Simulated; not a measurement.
Task: Each is relaxed and computed with plane-wave PAW PBEsol. Which alone has a direct gap?
(A) CuCl, wurtzite
(B) NaCl, CsCl type
(C) CrCuO2, C2/m (Cu on 2a, Cr on 2d, O on 4i)
(D) BeS, wurtzite

Result: A, CuCl, wurtzite. CuCl: gap 0.60 eV (direct); BeS: gap 3.44 eV (indirect); NaCl: gap 4.00 eV (indirect); CrCuO2: gap 1.16 eV (indirect). Spin orders computed, not proven ground states: CrCuO2, C2/m (Cu on 2a, Cr on 2d, O on 4i) antiferromagnetic. Typed or built starts, not in the databases checked: BeS, wurtzite. Not the usual ambient phase: CuCl, wurtzite; NaCl, CsCl type. Unstable at this level: NaCl, CsCl type. All cells were relaxed under the symmetry of their starts (and spin orders); stability against distortions was not tested throughout. Rows with no word on spin ran without spin polarisation. No Hubbard U is applied.

Potentials: the later of the program's two PAW sets.
